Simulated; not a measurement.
## CsCl-type RaAg

The computed numbers are results of r²SCAN, scalar-relativistic (no spin polarisation) in a plane-wave PAW code at 600 eV, 8×8×8 k-mesh, Gaussian smearing of 0.05 eV. The datasets are the program's generated set soft_2.

```xyz
2
Lattice="4.2187 0.0000 0.0000 0.0000 4.2187 0.0000 0.0000 0.0000 4.2187" Properties=species:S:1:pos:R:3 pbc="T T T"
Ra    0.0000    0.0000    0.0000
Ag    2.1093    2.1093    2.1093
```

This is a trial structure made by placing the elements on a prototype's sites, so it needn't be the stable form.

The cell above was scaled in volume, its shape and atoms being fixed by the lattice's symmetry. Energies are counted from the cell above.

The cell is relaxed to zero pressure at this level.

| V (Å³/atom) | ΔE (meV/atom) | P (GPa) |
| --- | --- | --- |
| 36.04 | 5.1 | 1.02 |
| 36.79 | 1.3 | 0.49 |
| 37.54 | 0.0 | 0.00 |
| 38.29 | 0.9 | -0.44 |
| 39.04 | ? | ? |
| 40.17 | 11.6 | -1.37 |

Q: Fill in the withheld row.

A: ΔE (meV/atom): 3.9, P (GPa): -0.84.

Q: What do the points give for the equilibrium volume, the bulk modulus and its pressure derivative (third-order Birch–Murnaghan)?

A: V0 = 37.59 Å³/atom, B0 = 24 GPa, B0′ isn't fixed: the energies give 4.3, and a fit of the pressures differs by over 0.35.

B0·V0 = 23.6 GPa × 37.59 Å³ = 5.54 eV/atom sets the scale: near the minimum ΔE ≈ ½ B0 V0 x², with x = V/V0 − 1, and a pressure of 0.24 GPa squeezes the volume by about 1 %. At the ends of the curve: x = −4.1 % predicts 4.7 meV/atom and the run gives 5.1; x = +6.9 % predicts 13.1 meV/atom and the run gives 11.6. The lopsidedness is anharmonic: atoms resist being pushed together more than being pulled apart.

These numbers lack spin–orbit coupling. The run is a metal.

Cost: 6 of the runs behind this (r2SCAN single point; inputs of 2 atoms) took 9 to 39 s of wall time each (median 9.6 s), on 2 threads (processor not recorded). The program was a development build.
